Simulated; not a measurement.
## La2AlF: competing structures

Computed with DFT PBE, scalar-relativistic, plane waves, PAW. Settings: cutoff 420 eV, Γ-centred meshes spaced at most about 0.3 Å⁻¹, and about 0.25 Å⁻¹ or finer for metals (2π included), Gaussian smearing. No spin polarisation.

The zero of energy is the elements' standard structures at the same level (F₂ as a molecule); no fitted shifts are applied.

Temperature and zero-point effects are left out. The comparison covers the computed candidates alone.

Invented guesses were relaxed alike, and ends that match in structure were merged. ΔE counts from the first row. Coordination counts Al or La atoms around F (for each partner element, those within 1.25 times its shortest distance or 1.15 times the sum of covalent radii, where it is the nearest in units of that sum or under 1.3; a plus sign parts groups by distance over the sum of covalent radii). The ends were matched against large subsets of the Crystallography Open Database and the Materials Project, so a missing match doesn't prove that a structure is unreported.

```csv
#,reached from,type and space group,atoms,Å³/atom,coordination,ΔE (meV/atom),gap on mesh (eV),in databases
1,random cell,P-3m1 (No. 164),4,24.4,F 6,0,0.00,no match
2,TiAl2V type (P4/mmm),P4/mmm (No. 123),4,22.9,F 8,46,0.00,no match
3,LiSmSe2 type (P4/mmm),P4/mmm (No. 123),4,27.1,F 6,114,0.00,no match
4,random cell,I4/mmm (No. 139),4,29.2,F 2,374,0.00,no match
5,random cell,P6/mmm (No. 191),4,25.0,F 2+6,605,0.00,no match
6,random cell,Fd-3m (No. 227),8,37.9,F 4,870,0.00,no match
```

The lowest: Space group P-3m1 (No. 164), trigonal, a = 3.733 Å, c = 8.101 Å. La has 3 F at 2.79 Å, 3 Al at 3.14 Å, 6 La at 3.73 Å and 3 La at 4.15 Å; around Al lie 6 La at 3.14 Å, 6 Al at 3.73 Å and 2 F at 4.05 Å; F is surrounded by 6 La at 2.79 Å, 6 F at 3.73 Å and 2 Al at 4.05 Å. Its energy over the elements is −1.28 eV/atom. A negative formation energy is needed for stability but isn't enough: competing phases decide. An observed structure of this formula, if there is one, may be missing.

```cif
data_structure
_symmetry_space_group_name_H-M 'P-3m1'
_symmetry_Int_Tables_number 164
_cell_length_a 3.7329
_cell_length_b 3.7329
_cell_length_c 8.1014
_cell_angle_alpha 90.000
_cell_angle_beta 90.000
_cell_angle_gamma 120.000
_cell_volume 97.77
loop_
_atom_site_label
_atom_site_type_symbol
_atom_site_symmetry_multiplicity
_atom_site_Wyckoff_symbol
_atom_site_fract_x
_atom_site_fract_y
_atom_site_fract_z
_atom_site_occupancy
La1 La 2 d 0.33333 0.66667 0.71884 1
Al1 Al 1 a 0.00000 0.00000 0.00000 1
F1 F 1 b 0.00000 0.00000 0.50000 1
```

The second: Space group P4/mmm (No. 123), tetragonal, a = 3.385 Å, c = 8.005 Å. Around La lie 4 F at 3.06 Å, 4 Al at 3.18 Å, 4 La at 3.38 Å, 1 La at 3.81 Å and 1 La at 4.19 Å; around Al lie 8 La at 3.18 Å, 4 Al at 3.38 Å and 2 F at 4.00 Å; F is surrounded by 8 La at 3.06 Å, 4 F at 3.38 Å and 2 Al at 4.00 Å. Counting Al or La atoms around F, the first has F 6 and the second has F 8. Cells relaxed within their symmetry can be saddle points. Some candidate types were left out of the draw beforehand, so a known form may be missing.
